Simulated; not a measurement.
Input file for the program:

Input:
```yaml
crystal:
  lattice:
    - [4.4069056544, 0.0, 0.0]
    - [0.0, 6.9397105744, 0.0]
    - [-0.1462749925, 0.0, 8.9896151705]
  atoms:
    - { symbol: Zr, position: [0.9987503396, 0.112497231, 0.328959208] }
    - { symbol: Zr, position: [0.0012496604, 0.887502769, 0.671040792] }
    - { symbol: Zr, position: [0.0012496604, 0.612497231, 0.171040792] }
    - { symbol: Zr, position: [0.9987503396, 0.387502769, 0.828959208] }
    - { symbol: B, position: [0.5354530386, 0.4129528382, 0.3339822035] }
    - { symbol: B, position: [0.4645469614, 0.5870471618, 0.6660177965] }
    - { symbol: B, position: [0.4645469614, 0.9129528382, 0.1660177965] }
    - { symbol: B, position: [0.5354530386, 0.0870471618, 0.8339822035] }
    - { symbol: B, position: [0.5274051937, 0.7300872602, 0.9232614804] }
    - { symbol: B, position: [0.4725948063, 0.2699127398, 0.0767385196] }
    - { symbol: B, position: [0.4725948063, 0.2300872602, 0.5767385196] }
    - { symbol: B, position: [0.5274051937, 0.7699127398, 0.4232614804] }
    - { symbol: O, position: [0.7858103384, 0.5903816315, 0.6791567876] }
    - { symbol: O, position: [0.2141896616, 0.4096183685, 0.3208432124] }
    - { symbol: O, position: [0.2141896616, 0.0903816315, 0.8208432124] }
    - { symbol: O, position: [0.7858103384, 0.9096183685, 0.1791567876] }
    - { symbol: O, position: [0.6923146884, 0.3448538683, 0.1923438207] }
    - { symbol: O, position: [0.3076853116, 0.6551461317, 0.8076561793] }
    - { symbol: O, position: [0.3076853116, 0.8448538683, 0.3076561793] }
    - { symbol: O, position: [0.6923146884, 0.1551461317, 0.6923438207] }
    - { symbol: O, position: [0.6691499047, 0.8960000623, 0.8502848893] }
    - { symbol: O, position: [0.3308500953, 0.1039999377, 0.1497151107] }
    - { symbol: O, position: [0.3308500953, 0.3960000623, 0.6497151107] }
    - { symbol: O, position: [0.6691499047, 0.6039999377, 0.3502848893] }
    - { symbol: O, position: [0.6512143418, 0.2790326948, 0.446129898] }
    - { symbol: O, position: [0.3487856582, 0.7209673052, 0.553870102] }
    - { symbol: O, position: [0.3487856582, 0.7790326948, 0.053870102] }
    - { symbol: O, position: [0.6512143418, 0.2209673052, 0.946129898] }
    - { symbol: O, position: [0.7677784683, 0.5978295613, 0.9675350084] }
    - { symbol: O, position: [0.2322215317, 0.4021704387, 0.0324649916] }
    - { symbol: O, position: [0.2322215317, 0.0978295613, 0.5324649916] }
    - { symbol: O, position: [0.7677784683, 0.9021704387, 0.4675350084] }
kpoints:
  mp_grid: { grid: [6, 4, 3] }
hamiltonian:
  xc: r2scan
  pseudopotentials: { kind: paw }
scf:
  occupations: { method: gaussian, width: 0.01 }
relax:
  f_tol: 0.01
  max_steps: 60
  cell: { stress_tol: 0.03 }
output: { eigenvalues: true }
```

Output (shortened):

```
Pseudopotential: Zr, paw, valence charge 12
Pseudopotential: B, paw, valence charge 3
Pseudopotential: O, paw, valence charge 6
Functional definition: r2SCAN
Crystal: 32 atoms, lattice volume = 274.926 Å³
Basis set: ecut = 500 eV, 6953 PW (Γ), exchange–correlation on 144×216×288 points (64 copies of the dense FFT grid, shifted against one another)
Bands: 128, of which v1, the nominal top of the filled ones, is band 96 counted from 1 (95 counted from 0)
Symmetry: 4 space group operations
Space group: P21/c (ITA 14), of the structure as read, at distance tolerance 6.5e-5 Å
k-points: 30 of 72
SCF 1 converged in 8 iterations: F = -29448.975778 eV  dr2 = 6.27e-8
relax step   1: F+E_penalty+E_count = -29448.97577752 eV  Δ(F+E_penalty+E_count) = +0.000e0 eV  max|allowed force component| = 9.816e-3 eV/Å  Δτ_max = 0.0000 Å  P = +0.029 GPa  Ω = 274.926 Å³  (8 SCF iters, dr2 threshold 1.00e-7 eV, accepted)
Crystal: 32 atoms, lattice volume = 274.942 Å³
Basis set: ecut = 500 eV, 6957 PW (Γ), exchange–correlation on 144×216×288 points (64 copies of the dense FFT grid, shifted against one another)
SCF 2 converged in 5 iterations: F = -29448.975784 eV  dr2 = 3.41e-9
relax step   2: F+E_penalty+E_count = -29448.97578352 eV  Δ(F+E_penalty+E_count) = -6.003e-6 eV  max|allowed force component| = 7.451e-3 eV/Å  Δτ_max = 0.0006 Å  P = +0.007 GPa  Ω = 274.942 Å³  energy of the carried Pulay correction = -1.305e-5 eV  (5 SCF …
Crystal: 32 atoms, lattice volume = 274.955 Å³
SCF 3 converged in 5 iterations: F = -29448.975786 eV  dr2 = 5.32e-10
relax step   3: F+E_penalty+E_count = -29448.97578552 eV  Δ(F+E_penalty+E_count) = -2.001e-6 eV  max|allowed force component| = 4.257e-3 eV/Å  Δτ_max = 0.0002 Å  P = -0.004 GPa  Ω = 274.955 Å³  energy of the carried Pulay correction = -2.387e-5 eV  (5 SCF …
Crystal: 32 atoms, lattice volume = 274.955 Å³
SCF 4 converged in 4 iterations: F = -29448.975804 eV  dr2 = 2.02e-11
relax step   4: F+E_penalty+E_count = -29448.97580362 eV  Δ(F+E_penalty+E_count) = -1.810e-5 eV  max|allowed force component| = 4.257e-3 eV/Å  Δτ_max = 0.0000 Å  P = -0.005 GPa  Ω = 274.955 Å³  stress off target by 1.74e-2 GPa  SCF on the basis re-selected at …
SCF converged after 4 iterations
Stability not checked: this state was not tested for a lower state beside it, because too few of the mixer's solves of this state at the end of the SCF gave a …
Free energy (F): -29448.975804 eV
Harris-Foulkes:  -29448.975804 eV  (|F-HF|=1.46e-11)
Internal energy: -29448.975804 eV  (E = F + TS)
E sigma→0 (E₀):  -29448.975804 eV
Fermi energy:    10.864834 eV
--- Per-component energies (eV) ---
  E_band       = -580.457902
  E_kinetic    = 5302.517724
  E_local      = -9239.276501  (includes V_loc(G=0)·N_el)
  E_nonlocal   = 1336.553446
  E_hartree    = 3109.085735
  E_xc         = -2354.882308
  E_vxc        = -3306.546746  (∫ρ·V_xc dr)
  E_paw        = -15731.405322  (= ΣΔE_a)
  E_vpaw       = -1094.107114  (= ΣTr[D̂ρ^β])
  E_aug_tail   = 0.020999  (compensation charges beyond the density's cutoff)
  E_vtau       = 202.208925  (kinetic-family band-sum trace: ∫τ·v_τ [+ j·A + Jᵃ·Aᵃ] dr)
  E_ewald      = -11870.144255
  E_core_change = -1.445321  (= ΣΔE_core)
  E_smearing   =  0.000000  (= −TS)
  E_closure    = 0.000000  (closes the sum)
  Σ components = -29448.975804   (vs F -29448.975804, Δ=0.00e0)
--- Forces (eV/Å), atoms counted from 1 ---
  atom   1  Zr    -0.00061742    -0.00006591     0.00131249
  atom   2  Zr     0.00061742     0.00006591    -0.00131249
  atom   3  Zr     0.00061742    -0.00006591    -0.00131249
  atom   4  Zr    -0.00061742     0.00006591     0.00131249
  atom   5  B     -0.00054219    -0.00123045    -0.00425713
  atom   6  B      0.00054219     0.00123045     0.00425713
  atom   7  B      0.00054219    -0.00123045     0.00425713
  atom   8  B     -0.00054219     0.00123045    -0.00425713
  atom   9  B     -0.00106625     0.00281661    -0.00194197
  atom  10  B      0.00106625    -0.00281661     0.00194197
  atom  11  B      0.00106625     0.00281661     0.00194197
  atom  12  B     -0.00106625    -0.00281661    -0.00194197
  atom  13  O     -0.00022386    -0.00034195     0.00042783
  atom  14  O      0.00022386     0.00034195    -0.00042783
  atom  15  O      0.00022386    -0.00034195    -0.00042783
  atom  16  O     -0.00022386     0.00034195     0.00042783
  atom  17  O     -0.00181622     0.00095691     0.00176696
  atom  18  O      0.00181622    -0.00095691    -0.00176696
  atom  19  O      0.00181622     0.00095691    -0.00176696
  atom  20  O     -0.00181622    -0.00095691     0.00176696
  atom  21  O      0.00051413    -0.00177153     0.00154588
  atom  22  O     -0.00051413     0.00177153    -0.00154588
  atom  23  O     -0.00051413    -0.00177153    -0.00154588
  atom  24  O      0.00051413     0.00177153     0.00154588
  atom  25  O      0.00120329    -0.00082599     0.00017469
  atom  26  O     -0.00120329     0.00082599    -0.00017469
  atom  27  O     -0.00120329    -0.00082599    -0.00017469
  atom  28  O      0.00120329     0.00082599     0.00017469
  atom  29  O      0.00106254    -0.00016151     0.00029019
  atom  30  O     -0.00106254     0.00016151    -0.00029019
  atom  31  O     -0.00106254    -0.00016151    -0.00029019
  atom  32  O      0.00106254     0.00016151     0.00029019
  max |Σ_I F_I| component: 1.08e-18 eV/Å
--- Stress (GPa, compression-positive) ---
       -0.001103       0.000000       0.005645
        0.000000       0.002859       0.000000
        0.005635       0.000000      -0.015440
  P = ⅓ Tr σ = -0.0046 GPa (-0.046 kbar)
--- Band table (eV; the first three rows and the last of 30) ---
  k-point 0: bands = ["-40.8448", "-40.8355", "-40.8309", "-40.8218", "-18.4427", "-18.4091", "-18.3789", "-18.3571", "-18.3444", "-18.2962", "-18.2624", "-18.2514", "-18.1942", "-18.0886", "-18.0471", "-18.0282", "-13.1765", "-12.3653", "-11.9588", …
  k-point 1: bands = ["-40.8433", "-40.8393", "-40.8272", "-40.8233", "-18.4382", "-18.4240", "-18.3655", "-18.3501", "-18.3429", "-18.3136", "-18.2639", "-18.2556", "-18.1615", "-18.1132", "-18.0402", "-18.0320", "-13.0502", "-12.7074", "-11.8522", …
  k-point 2: bands = ["-40.8434", "-40.8368", "-40.8296", "-40.8232", "-18.4493", "-18.4198", "-18.3612", "-18.3349", "-18.3105", "-18.3068", "-18.2643", "-18.2453", "-18.2037", "-18.0983", "-18.0810", "-18.0315", "-13.0554", "-12.2985", "-12.2605", …
  k-point 29: bands = ["-40.8394", "-40.8394", "-40.8257", "-40.8257", "-18.4158", "-18.4158", "-18.3936", "-18.3936", "-18.3284", "-18.3284", "-18.2457", "-18.2457", "-18.1574", "-18.1574", "-18.0540", "-18.0540", "-12.5351", "-12.5351", "-12.0251", …
--- Relaxed structure (3 steps of the walk, 3 accepted, 1 SCFs on fresh bases) ---
  F+E_penalty+E_count = -29448.97580362 eV   max|allowed force component| = 4.257e-3 eV/Å   (the final SCF, on the basis selected at the relaxed cell)
  cell:  # Å, volume = 274.9554 Å³
    - [4.407020117727936, 0.0, 0.00010727675480248655]
    - [0.0, 6.939836827119214, 0.0]
    - [-0.14605995871114796, 0.0, 8.990167265836536]
  atoms:
    - { symbol: Zr, position: [0.9987305455985352, 0.11251391483879378, 0.3289607153590758] }
    - { symbol: Zr, position: [0.001269454401464705, 0.8874860851612061, 0.6710392846409242] }
    - { symbol: Zr, position: [0.0012694544014647058, 0.6125139148387938, 0.1710392846409242] }
    - { symbol: Zr, position: [0.9987305455985355, 0.38748608516120625, 0.8289607153590759] }
    - { symbol: B, position: [0.5354584130391822, 0.41296217453618406, 0.3339734743305217] }
    - { symbol: B, position: [0.4645415869608179, 0.5870378254638157, 0.6660265256694783] }
    - { symbol: B, position: [0.464541586960818, 0.9129621745361841, 0.1660265256694783] }
    - { symbol: B, position: [0.5354584130391822, 0.08703782546381585, 0.8339734743305217] }
    - { symbol: B, position: [0.5274133123038758, 0.7300605558088424, 0.9232584453872005] }
    - { symbol: B, position: [0.47258668769612433, 0.26993944419115756, 0.07674155461279972] }
    - { symbol: B, position: [0.47258668769612444, 0.2300605558088424, 0.5767415546127997] }
    - { symbol: B, position: [0.5274133123038757, 0.7699394441911573, 0.42325844538720026] }
    - { symbol: O, position: [0.7858009243582976, 0.5903339970006904, 0.6791544956911901] }
    - { symbol: O, position: [0.21419907564170235, 0.4096660029993094, 0.3208455043088101] }
    - { symbol: O, position: [0.21419907564170235, 0.09033399700069066, 0.82084550430881] }
    - { symbol: O, position: [0.7858009243582977, 0.9096660029993092, 0.17915449569118996] }
    - { symbol: O, position: [0.6922410172527736, 0.3448799131055502, 0.1923580975374961] }
    - { symbol: O, position: [0.3077589827472263, 0.6551200868944496, 0.8076419024625038] }
    - { symbol: O, position: [0.3077589827472263, 0.8448799131055502, 0.30764190246250384] }
    - { symbol: O, position: [0.6922410172527735, 0.15512008689444967, 0.6923580975374962] }
    - { symbol: O, position: [0.6691898156045222, 0.8959686240226653, 0.8503144019583573] }
    - { symbol: O, position: [0.33081018439547777, 0.10403137597733474, 0.14968559804164275] }
    - { symbol: O, position: [0.33081018439547777, 0.39596862402266525, 0.6496855980416427] }
    - { symbol: O, position: [0.6691898156045222, 0.6040313759773347, 0.3503144019583573] }
    - { symbol: O, position: [0.6512298881953792, 0.27901755112613297, 0.4461350586440658] }
    - { symbol: O, position: [0.34877011180462075, 0.7209824488738669, 0.5538649413559343] }
    - { symbol: O, position: [0.34877011180462075, 0.779017551126133, 0.05386494135593425] }
    - { symbol: O, position: [0.6512298881953792, 0.22098244887386695, 0.9461350586440657] }
    - { symbol: O, position: [0.7677785479056023, 0.5977790949258825, 0.9675831777565413] }
    - { symbol: O, position: [0.23222145209439765, 0.40222090507411745, 0.03241682224345836] }
    - { symbol: O, position: [0.23222145209439768, 0.0977790949258825, 0.5324168222434584] }
    - { symbol: O, position: [0.7677785479056024, 0.9022209050741173, 0.4675831777565416] }
```

Cost: very roughly 12 core-minutes on shared cores.

Space group P2_1/c. The first step of the workflow began from a Materials Project structure, measured or hypothetical; the Crystallography Open Database copy checked does not list it. Its standing as an ambient phase is unchecked. The cell was relaxed with r²SCAN under the symmetry of its start; its stability against distortions is not shown here. The run is not spin-polarised. Spin–orbit coupling is left out wherever it is not named.

Potentials: the later of the program's two PAW sets.

The program is a plane-wave DFT code.
